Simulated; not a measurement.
LaBr₂:
Space group P6₃/mmc (No. 194); a = b = 4.111 Å, c = 14.075 Å, α = β = 90.00°, γ = 120.00°

| atom | site | symmetry | x | y | z |
|---|---|---|---|---|---|
| La | 2b | -6m2 | 0.0000 | 0.0000 | 0.2500 |
| Br | 4f | 3m. | 0.3333 | 0.6667 | 0.1132 |
The run is spin-polarised.

Relaxed at zero pressure with plane-wave PAW r²SCAN+D4.

Q: The volume is lowered by 6 % and shape and atoms relax at that volume. What pressure results, and how do the axes share the change?

A: 1.3 GPa; a -1.3 %, b -1.3 %, c -3.5 %; the energy rises by 8 meV/atom.

Q: The gap sampled on the k-mesh is 0.84 eV before. And after?

A: 0.77 eV.

Q: Give the new structure.

A: 
Space group P6₃/mmc (No. 194); a = b = 4.0581 Å, c = 13.5766 Å, α = β = 90.00°, γ = 120.00°

```
atom  site  symmetry       x       y       z
----  ----  --------  ------  ------  ------
La      2b      -6m2  0.0000  0.0000  0.2500
Br      4f       3m.  0.3333  0.6667  0.1080
```

The phase is kept; no other phase was compared at this pressure.

Space group P6_3/mmc. The workflow started from a Materials Project entry (that database holds measured and hypothetical structures alike); the Crystallography Open Database files this formula in space group No. 194, but the cells were not matched. Its standing as an ambient phase is unchecked. Symmetry was held in the r²SCAN+D4 relaxation; whether a distortion lowers the energy is not shown. Magnetic state: ferromagnetic in both structures, not a proven ground state. Before compression, antiferromagnetic order between the layers is practically level with it in energy and has a wider gap (0.99 eV on a coarser mesh), so the gaps here hold for the ferromagnetic order only. Other orbital occupations within this spin state were not tried. No Hubbard U is applied. Scalar-relativistic: spin–orbit coupling is off unless named, which matters more the heavier the elements.

Potentials: the later of the program's two PAW sets.
